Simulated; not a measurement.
A run. Input:

Input:
```yaml
crystal:
  lattice:
    - [-2.795, 2.795, 2.795]
    - [2.795, -2.795, 2.795]
    - [2.795, 2.795, -2.795]
  atoms:
    - { symbol: Rb, position: [0.0, 0.0, 0.0] }
kpoints:
  mp_grid: { grid: [8, 8, 8] }
basis: { xc_grid: 2 }
hamiltonian:
  xc: pbesol
  pseudopotentials: { paw: { folder: ./paw }, kind: paw }
scf:
  occupations: { method: gaussian, width: 0.1 }
relax:
  f_tol: 0.02
  max_steps: 150
  cell: {}
output: { eigenvalues: true }
```

Output (shortened):

```
Pseudopotential: Rb, paw, valence charge 9
Functional definition: PBEsol
Crystal: 1 atoms, lattice volume = 87.338 Å³
Basis set: ecut = 420 eV, 1721 PW (Γ), exchange–correlation on 72×72×72 points (8 copies of the dense FFT grid, shifted against one another)
Bands: 9, of which v1, the nominal top of the filled ones, is band 5 counted from 1 (4 counted from 0)
Symmetry: 48 space group operations
Space group: Im-3m (ITA 229), of the structure as read, at distance tolerance 4.4e-5 Å
k-points: 29 of 512
SCF iter   1: F=—  HF=-3217.009898 eV  |F-HF|=—  |Δ(HF+E_count)|=         —  Δρ=2.66e-3  dr2=1.94e-2  ethr=3.10e-3  ⟨swp⟩=6.0  Hψ=1937  notcnv=0
preconditioner: auto → Kerker (q_TF=auto, 1.868 Å⁻¹)
SCF iter   2: F=—  HF=-3217.007492 eV  |F-HF|=—  |Δ(HF+E_count)|=   2.41e-3  Δρ=1.73e-3  dr2=9.15e-3  ethr=2.16e-4  ⟨swp⟩=1.3  Hψ=502  notcnv=0
SCF iter   3: F=—  HF=-3217.005564 eV  |F-HF|=—  |Δ(HF+E_count)|=   1.93e-3  Δρ=6.40e-4  dr2=6.63e-4  ethr=1.02e-4  ⟨swp⟩=2.2  Hψ=341  notcnv=0  defer=3
SCF iter   4: F=—  HF=-3217.005687 eV  |F-HF|=—  |Δ(HF+E_count)|=   1.24e-4  Δρ=1.32e-4  dr2=8.20e-6  ethr=7.37e-6  ⟨swp⟩=2.0  Hψ=381  notcnv=0  defer=3
SCF iter   5: F=—  HF=-3217.005692 eV  |F-HF|=—  |Δ(HF+E_count)|=   4.50e-6  Δρ=3.17e-5  dr2=1.29e-6  ethr=9.11e-8  ⟨swp⟩=1.6  Hψ=275  notcnv=0  defer=3
SCF iter   6: F=-3217.005693 eV  HF=-3217.005693 eV  |F-HF|=9.58e-8  |Δ(HF+E_count)|=   1.18e-6  Δρ=7.45e-6  dr2=7.19e-8  ethr=1.11e-9  ⟨swp⟩=6.8  Hψ=1751  notcnv=0
SCF 1 converged in 6 iterations: F = -3217.005693 eV  dr2 = 7.19e-8
relax step   1: F+E_penalty+E_count = -3217.00569297 eV  Δ(F+E_penalty+E_count) = +0.000e0 eV  max|allowed force component| = 0.000e0 eV/Å  Δτ_max = 0.0000 Å  P = -0.023 GPa  Ω = 87.338 Å³  (6 SCF iters, dr2 threshold 1.00e-7 eV, accepted)
Crystal: 1 atoms, lattice volume = 87.338 Å³
iter 1 solved again at ethr=8.86e-8 eV; its pass at ethr=3.10e-3 eV (dr2=7.97e-6 eV) is discarded
SCF iter   1: F=—  HF=-3217.005699 eV  |F-HF|=—  |Δ(HF+E_count)|=         —  Δρ=7.47e-6  dr2=7.19e-8  ethr=8.86e-8  ⟨swp⟩=4.3  Hψ=2948  notcnv=0
preconditioner: auto → none
SCF iter   2: F=—  HF=-3217.005693 eV  |F-HF|=—  |Δ(HF+E_count)|=   5.57e-6  Δρ=3.98e-6  dr2=2.04e-8  ethr=7.99e-10  ⟨swp⟩=1.8  Hψ=314  notcnv=0
SCF iter   3: F=—  HF=-3217.005693 eV  |F-HF|=—  |Δ(HF+E_count)|=   3.18e-8  Δρ=2.09e-7  dr2=4.96e-11  ethr=2.26e-10  ⟨swp⟩=1.8  Hψ=295  notcnv=0
SCF iter   4: F=-3217.005693 eV  HF=-3217.005693 eV  |F-HF|=1.36e-12  |Δ(HF+E_count)|=  5.73e-11  Δρ=3.50e-8  dr2=9.40e-13  ethr=1.00e-12  ⟨swp⟩=8.3  Hψ=1518  notcnv=0
SCF 2 converged in 4 iterations: F = -3217.005693 eV  dr2 = 9.40e-13
relax step   2: F+E_penalty+E_count = -3217.00569298 eV  Δ(F+E_penalty+E_count) = -1.067e-8 eV  max|allowed force component| = 0.000e0 eV/Å  Δτ_max = 0.0000 Å  P = -0.023 GPa  Ω = 87.338 Å³  stress off target by 2.27e-2 GPa  SCF on the basis re-selected at …
basis re-selected at this cell: Δ(F+E_penalty+E_count) = -1.067e-8 eV, ΔP = +0.000 GPa vs the last step
SCF converged after 4 iterations
Stability not checked: this state was not tested for a lower state beside it, because too few of the mixer's solves of this state at the end of the SCF gave a …
Free energy (F): -3217.005693 eV
Harris-Foulkes:  -3217.005693 eV  (|F-HF|=1.36e-12)
Internal energy: -3216.998207 eV  (E = F + TS)
E sigma→0 (E₀):  -3217.001950 eV
Entropy (-TS):   -0.007486 eV (-7.486 meV/atom)
Fermi energy:    2.087454 eV
--- Per-component energies (eV) ---
  E_band       = -117.340296
  E_kinetic    = 179.133413
  E_local      = -704.578932  (includes V_loc(G=0)·N_el)
  E_nonlocal   = 189.581408
  E_hartree    = 193.271669
  E_xc         = -121.298557
  E_vxc        = -126.631624  (∫ρ·V_xc dr)
  E_paw        = -2573.562041  (= ΣΔE_a)
  E_vpaw       = -41.387890  (= ΣTr[D̂ρ^β])
  E_aug_tail   = -0.000020  (compensation charges beyond the density's cutoff)
  E_ewald      = -379.668818
  E_core_change = 0.123671  (= ΣΔE_core)
  E_smearing   = -0.007486  (= −TS)
  E_closure    =  0.000000  (closes the sum)
  Σ components = -3217.005693   (vs F -3217.005693, Δ=0.00e0)
  [band-id]    e_kinetic+e_local+e_nonlocal+2·e_hartree+e_vxc+e_vpaw+e_augmentation_tail = -117.340309   (vs E_band -117.340296, Δ=-1.23e-5)
--- Forces (eV/Å), atoms counted from 1 ---
  atom   1  Rb     0.00000000     0.00000000     0.00000000
  max |Σ_I F_I| component: 0.0 eV/Å
--- Stress (GPa, compression-positive) ---
       -0.022746       0.000000       0.000000
        0.000000      -0.022746       0.000000
        0.000000       0.000000      -0.022746
  P = ⅓ Tr σ = -0.0227 GPa (-0.227 kbar)
--- Band table (eV; the first three rows and the last of 29) ---
  k-point 0: bands = ["-26.7690", "-10.8088", "-10.8088", "-10.8088", "0.0326", "5.7819", "5.7819", "5.7819", "6.7579"]
  k-point 1: bands = ["-26.7683", "-10.8255", "-10.8142", "-10.8088", "0.2232", "5.4569", "5.5350", "5.9597", "6.4920"]
  k-point 2: bands = ["-26.7665", "-10.8653", "-10.8273", "-10.8088", "0.7662", "4.5498", "5.0974", "6.4798", "6.5727"]
  k-point 28: bands = ["-26.7598", "-10.8882", "-10.8882", "-10.8882", "3.3011", "3.3011", "5.4076", "5.4076", "5.4076"]
--- Relaxed structure (1 steps of the walk, 1 accepted, 1 SCFs on fresh bases) ---
  F+E_penalty+E_count = -3217.00569298 eV   max|allowed force component| = 0.000e0 eV/Å   (the final SCF, on the basis selected at the relaxed cell)
  cell:  # Å, volume = 87.3384 Å³
    - [-2.795, 2.795, 2.795]
    - [2.795, -2.795, 2.795]
    - [2.795, 2.795, -2.795]
  atoms:
    - { symbol: Rb, position: [0.0, 0.0, 0.0] }
```

Cost: around 7 core-seconds (rough) on shared cores.

The cell never moved: the pressure at the start, -0.023 GPa, was already within the stress tolerance of 0.05 GPa. Rubidium is so soft that even this small pressure matters, so the printed cell is the input's, and the PBEsol minimum lies at a somewhat smaller volume. Spin–orbit coupling is left out wherever it is not named.

Potentials: the earlier of the program's two PAW sets. The files were generated under PBE; for other functionals the program regenerates the frozen cores, and for LDA and PBEsol the local potential too.

The program is a plane-wave DFT code.
